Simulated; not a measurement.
Problem. Each is relaxed and computed with DFT-LDA with PAW potentials. Which is the only one with a gap?
(A) LuBPd3, cubic perovskite
(B) HfB, rock salt
(C) BW2, I4/mcm (B on 4a, W on 8h)
(D) BN, wurtzite

Solution. D, BN, wurtzite. BN: gap 4.93 eV (indirect); HfB: metal; BW2: metal; LuBPd3: metal. Standing as an ambient phase not checked: HfB, rock salt; BW2, I4/mcm (B on 4a, W on 8h); LuBPd3, cubic perovskite. Unstable at this level: BW2, I4/mcm (B on 4a, W on 8h). All cells were relaxed under the symmetry of their starts (and spin orders); stability against distortions was not tested throughout. Rows with no word on spin ran without spin polarisation. Spin–orbit coupling is left out wherever it is not named.

Potentials: the later of the program's two PAW sets.
